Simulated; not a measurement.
A starting guess for CuI:

```xyz
2
Lattice="0.0000 3.0315 3.0315 3.0315 0.0000 3.0315 3.0315 3.0315 0.0000" Properties=species:S:1:pos:R:3 pbc="T T T"
Cu     4.5473     4.5473     4.5473
I      0.0000     0.0000     0.0000
```

Problem. What pressure does r²SCAN in a plane-wave PAW code find here?

Solution. -0.9 GPa.

Problem. Cell and atoms are relaxed under the start's symmetry. What changes?

Solution. The volume shrinks by 2.0 % and the energy changes by -2 meV/atom; space group F-43m. Structure at the end of this first relaxation, on a coarse k-mesh:
```xyz
2
Lattice="0.0000 3.0108 3.0108 3.0108 0.0000 3.0108 3.0108 3.0108 0.0000" Properties=species:S:1:pos:R:3 pbc="T T T"
Cu     4.5162     4.5162     4.5162
I      0.0000     0.0000     0.0000
```

The cell was relaxed with r²SCAN under the symmetry of its start. The run is not spin-polarised. Spin–orbit coupling is left out wherever it is not named.

Potentials: the earlier of the program's two PAW sets. The files were generated under PBE; for other functionals the program regenerates the frozen cores, and for LDA and PBEsol the local potential too.
